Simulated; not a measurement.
RbAlF4:
```cif
data_AlF4Rb
_chemical_formula_sum 'Rb1 Al1 F4'
_space_group_name_H-M_alt 'P4/mmm'
_space_group_IT_number 123
_space_group_name_Hall '-P 4 2'
_cell_length_a 3.65840
_cell_length_b 3.65840
_cell_length_c 6.26687
_cell_angle_alpha 90.000
_cell_angle_beta 90.000
_cell_angle_gamma 90.000
loop_
_atom_site_label
_atom_site_type_symbol
_atom_site_symmetry_multiplicity
_atom_site_Wyckoff_symbol
_atom_site_fract_x
_atom_site_fract_y
_atom_site_fract_z
_atom_site_occupancy
Rb1 Rb 1 a 0.00000 0.00000 0.00000 1
Al1 Al 1 d 0.50000 0.50000 0.50000 1
F1 F 2 h 0.50000 0.50000 0.21867 1
F2 F 2 e 0.00000 0.50000 0.50000 1
```

Relaxed at zero pressure with DFT-r²SCAN with PAW potentials.

**Question.** The volume is raised by 3 % and shape and atoms relax at that volume. What pressure results, and how do the axes share the change?

**Answer.** -1.7 GPa; a 0.7 %, b 0.7 %, c 1.6 %; the energy rises by 2 meV/atom.

**Question.** The gap sampled on the k-mesh is 8.06 eV before. And after?

**Answer.** 7.89 eV.

**Question.** Give the new structure.

**Answer.** 
Space group P4/mmm (No. 123); a = b = 3.683 Å, c = 6.370 Å, α = β = γ = 90.00°

```json
[
 {"atom": "Rb", "site": "1a", "symmetry": "4/mmm", "x": "0.0000", "y": "0.0000", "z": "0.0000"},
 {"atom": "Al", "site": "1d", "symmetry": "4/mmm", "x": "0.5000", "y": "0.5000", "z": "0.5000"},
 {"atom": "F", "site": "2h", "symmetry": "4mm", "x": "0.5000", "y": "0.5000", "z": "0.2224"},
 {"atom": "F", "site": "2e", "symmetry": "mmm.", "x": "0.0000", "y": "0.5000", "z": "0.5000"}
]
```

The phase is kept; no other phase was compared at this pressure.

The workflow started from a Materials Project entry (that database holds measured and hypothetical structures alike); the Crystallography Open Database files this formula in space group No. 123, but the cells were not matched. Its standing as an ambient phase is unchecked. The cell was relaxed with r²SCAN under the symmetry of its start; its stability against distortions is not shown here. Spin–orbit coupling is left out wherever it is not named.

Potentials: the later of the program's two PAW sets.
